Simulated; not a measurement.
The relaxed structure here is a generated cell of TaN: the first start was made by placing the elements on the sites of a structure type, and the end was not matched to a known phase here, so it may be hypothetical. Known forms of TaN include space group No. 225.

One stationary structure of TaN. Space group Pm-3m (No. 221), CsCl type. Computed with r2SCAN (plane waves to 500 eV, PAW, scalar-relativistic).

Space group Pm-3m (No. 221); a = 2.735 Å, b = 2.735 Å, c = 2.735 Å, α = 90.00°, β = 90.00°, γ = 90.00°

```csv
atom,site,symmetry,x,y,z
N,1a,m-3m,0.0000,0.0000,0.0000
Ta,1b,m-3m,0.5000,0.5000,0.5000
```

- Volume per atom = 10.23 Å³
- Band gap = zero (metallic)
- Density of states at the Fermi level = about 0.26 states/eV/atom (0.05 eV Fermi–Dirac broadening, 17×17×17 k-mesh)
- Shortest distances = N–Ta 2.37 Å; N–N 2.73 Å; Ta–Ta 2.73 Å
- k-mesh = 17×17×17

Band energies at high-symmetry points (eV from the Fermi level; labels of this space group; no spin-orbit coupling), from −5 eV up to 1.1 eV:

```json
[
 {"point": "Γ", "energies": "-4.73 -4.73 -2.48 -2.48 -2.48"},
 {"point": "X", "energies": "-4.42 -4.42 -3.55"},
 {"point": "M", "energies": "-3.49 -1.80"},
 {"point": "R", "energies": "–"}
]
```

No spin polarisation in the result.

The run could not lose the symmetry of its start; a randomly shaken copy of 4 atoms returns to this structure.
